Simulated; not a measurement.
# Is this Co3Si4Ru stable against decomposition?

Computed with an electronic-structure code, DFT PBE, scalar-relativistic, plane waves, PAW. All cells share a 420 eV cutoff and Γ-centred k meshes spaced at most about 0.3 Å⁻¹ (about 0.25 or finer for metals, 2π included). Spin is collinear in cells that carry moments; the others ran without spin or lost their moments.

The zero of energy is the elements' standard structures at the same level; no fitted shifts are applied.

These are static total energies at zero pressure. Another magnetic order may lie lower.

The competitors are the elements and 13 reference phases of this chemical system (from databases or known types, among them Co2Si, Co3Ru, Co3Si, Co4Ru, CoRu, CoSi, CoSi2, CoSi3), relaxed at the same level; other known phases may be missing.

The candidate was reached from: Ru/Co ordered on a cell of SiRu.

```cif
data_structure
_symmetry_space_group_name_H-M 'P4/mmm'
_symmetry_Int_Tables_number 123
_cell_length_a 2.8636
_cell_length_b 2.8636
_cell_length_c 11.0003
_cell_angle_alpha 90.000
_cell_angle_beta 90.000
_cell_angle_gamma 90.000
_cell_volume 90.20
loop_
_atom_site_label
_atom_site_type_symbol
_atom_site_symmetry_multiplicity
_atom_site_Wyckoff_symbol
_atom_site_fract_x
_atom_site_fract_y
_atom_site_fract_z
_atom_site_occupancy
Si1 Si 2 h 0.50000 0.50000 0.86378 1
Si2 Si 2 h 0.50000 0.50000 0.37825 1
Ru1 Ru 1 a 0.00000 0.00000 0.00000 1
Co1 Co 2 g 0.00000 0.00000 0.74377 1
Co2 Co 1 b 0.00000 0.00000 0.50000 1
```

The lowest competing mixture at this composition:

```json
{"phase": "CoSi", "space group": "P2_13 (No. 198)", "source": "Materials Project", "share of atoms": "0.7500", "ΔE_f (eV/atom)": "-0.606"}
{"phase": "SiRu", "space group": "P2_13 (No. 198)", "source": "Materials Project", "share of atoms": "0.2500", "ΔE_f (eV/atom)": "-0.633"}
```

Q: What are the hull's energy here, the candidate's formation energy and its margin?

A: The hull lies at -0.613 eV/atom, the weighted sum of the last column. The candidate has -0.437 eV/atom, which is 176 meV/atom above it (175 meV/atom from unrounded values). The candidate matches no cell in the subsets of the Crystallography Open Database and the Materials Project at hand. It is metastable at best. Whether it is a true minimum wasn't tested by phonons. It carries parallel moments up to 0.4 μB.
